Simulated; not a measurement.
Formation energy of CsCl-type RaGa

Method: PBE, scalar-relativistic; no spin polarisation; PAW, 600 eV, Γ-centred 8×8×8 mesh, 0.05 eV Gaussian smearing. The datasets are the program's generated set soft_2.

This is a trial structure made by placing the elements on a prototype's sites, so it needn't be the stable form.

The structure is cubic, space group Pm-3m (No. 221). The conventional cell has a = 4.202 Å, b = 4.202 Å, c = 4.202 Å, α = 90.00°, β = 90.00°, γ = 90.00°. Around Ra (site symmetry m-3m) lie 8 Ga at 3.64 Å. Ga (site symmetry m-3m) is surrounded by 8 Ra at 3.64 Å. (Shells end 15 % past the nearest neighbour.)

The elements were computed in their standard states with the same datasets, cutoff and functional (metals past bismuth relaxed, though not below 94.5 % of their measured volumes, the rest of the way estimated from pressure and bulk modulus). Absolute energies hang on the potentials; compare differences alone.

Energy of the relaxed cell (2 atoms, smearing extrapolated to zero): -19141.588 eV. Elements, in eV/atom: Ra -15358.192, Ga -3783.023.

Task: What is the formation energy?

Result: [-19141.588 − (1 × -15358.192 + 1 × -3783.023)] / 2 = -0.19 eV/atom, or -18 kJ per mole of atoms.

The value is for 0 K, without zero-point energy. A negative value shows stability against the elements alone, not against other compounds or structures.

The calculation's cell holds 33 valence electrons, an odd number. Without magnetic order each band takes two, so one stays part-filled and the crystal must be a metal.

Spin–orbit coupling, which matters for such heavy elements, is left out.

Run times: 8 of the runs behind this (PBE single point; inputs of 2 atoms) needed 4.8 to 29 s of wall time each (median 5.9 s), on 2 threads (processor not recorded). The program was a development build.
